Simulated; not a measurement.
An input and the part of its output that reports the observables at the nuclei.

The cell is a structure deposited in the COD, relaxed with PBE at fixed cell and then changed (z compressed by 3 %, ions relaxed).

```yaml
crystal:
  lattice:
    - [2.7058, 0.0, 0.0]
    - [-1.3529, 2.3432915376, 0.0]
    - [0.0, 0.0, 4.153443]
  atoms:
    - { symbol: Ru, position: [0.3333333333, 0.6666666667, 0.25] }
    - { symbol: Ru, position: [0.6666666667, 0.3333333333, 0.75] }
kpoints:
  mp_grid: { grid: [20, 20, 11] }
scf:
  occupations: { method: fermi_dirac, width: 0.05 }
hamiltonian:
  xc: pbe
  pseudopotentials: { kind: paw }
output:
  forces: true
  stress: true
  populations: true
  efg: { quadrupole_moments_barn: { Ru: 0.079 }, contact_densities: true }
relax:
  f_tol: 0.02
  max_steps: 60
```

```sh
dft run input.yaml --threads 1 --pin off --max-ram 3072MiB --backend cpu --events-out ev --progress --plain --runs-dir out
```

The run relaxes the ions first, and the block belongs to the relaxed positions.

Of the output, the block on the nuclei alone is shown; the set-up, the SCF iterations, energies, forces and stress are cut.

```
--- PAW observables at the nuclei: V_zz in 10²¹ V/m², potentials from the cell's mean, atoms counted from 1 ---
  atom   1  Ru V_zz =    -2.105171   η = 0.0000   by run symmetry: allowed   C_q = -4.0213 MHz
            electrostatic potential = -6806.488665 V   contact ρ = 719501.020467 e/Å³
  atom   2  Ru V_zz =    -2.105171   η = 0.0000   by run symmetry: allowed   C_q = -4.0213 MHz
            electrostatic potential = -6806.488665 V   contact ρ = 719501.020467 e/Å³
```

The relaxation (1 step) took 4.7 s of wall time (4.7 s of CPU time) and 0.51 GiB at its peak, on 1 thread of Intel Xeon 6975P-C (Granite Rapids) (x86_64; 16 cores open to the job, memory cap 3.0 GiB, no GPU), a shared host with a load of 0.1 a core.

With no gap above 0.1 eV, as in a metal, the gradients can converge slowly in k. Without spin–orbit coupling (the program notes it for Ru) the gradients can shift by some per cent, and by up to a factor of two, as the program warns. With these PAW files V_zz is typically within 2 to 3 % of all-electron values, but misses above 10 % occur on Ru. At this changed cell the PBE pressure is 16 GPa.
